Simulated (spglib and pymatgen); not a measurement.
Space group Fm-3m (No. 225); a = b = c = 6.576 Å, α = β = γ = 90.00°

| atom | site | symmetry | x | y | z |
|---|---|---|---|---|---|
| In | 8c | -43m | 0.2500 | 0.2500 | 0.2500 |
| Au | 4a | m-3m | 0.0000 | 0.0000 | 0.0000 |

The cell is strained by -2 % along [111]; perpendicular directions and fractional coordinates are kept.

Q: Give the symmetry of the changed crystal and its independent sites.

A: Trigonal, point group -3m (order 12, from 48), Pearson symbol hR3. (No energy is implied.) Sites in one of the equivalent settings:

Space group R-3m, hexagonal axes (No. 166); a = b = 4.650 Å, c = 11.162 Å, α = β = 90.00°, γ = 120.00°

```tsv
atom	site	symmetry	x	y	z
In	6c	3m	0.0000	0.0000	0.2500
Au	3a	-3m	0.0000	0.0000	0.0000
```

Structure: Materials Project mp-22154, relaxed with DFT. (spglib and pymatgen; tolerance 0.01 Å.)
